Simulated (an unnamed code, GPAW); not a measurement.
Equation of state of Mo3Pt under PBEsol

It takes space group Pm-3m (No. 221, cubic). The conventional cell has a = 3.974 Å, b = 3.974 Å, c = 3.974 Å, α = 90.00°, β = 90.00°, γ = 90.00°. Pt (site symmetry m-3m) has 12 Mo at 2.81 Å as nearest neighbours. Mo (site symmetry 4/mmm) has 4 Pt at 2.81 Å and 8 Mo at 2.81 Å as nearest neighbours.

The cell comes from a database or a generator and needn't be the stable form of this composition.

The cell was scaled at fixed shape and fractions and run with the unnamed code, all-electron LAPW, scalar-relativistic; PBEsol, k mesh 7 × 7 × 7 on the cell of 4 atoms, fermi-dirac occupations of 0.05 eV, no spin polarisation, no spin-orbit coupling. Energies are those that the program minimises, any entropy of the smearing included. For a metal such a mesh isn't converged to the digits shown.

```csv
V (Å³/atom),energy over the lowest row (meV/atom)
14.7484,8.38
15.0622,0.00
15.3760,3.55
15.6898,17.78
16.0036,?
16.3174,73.80
16.6312,113.62
```

Task: Fit the third-order Birch-Murnaghan form, give V0, B0 and B′, and predict the energy left open.

Result: With y = (V0/V)^(2/3), E = E0 + (9 V0 B0/16) [(y - 1)³ B′ + (y - 1)² (6 - 4y)]. Least squares through the rows shown give V0 = 15.1203 Å³/atom, E0 = -0.21 meV, B0 = 287.7 GPa (1 eV/Å³ = 160.218 GPa) and B′ = 4.50, with a largest miss of 0.01 meV. At V = 16.0036 the form with these constants gives 41.54 meV; the run gave 41.54 meV an atom. Other set-ups at this level, from all their volumes (Å³/atom, GPa): GPAW, PAW data sets generated for this functional: V0 15.092, B0 284.6.

Wall times with 4 atoms in the input: PBEsol equation of state in the unnamed code, 3.1 min on 2 threads of Arm Neoverse V1. Time covers all that its run computed. The hosts were shared, so the times are rough. The unnamed code was a development build.
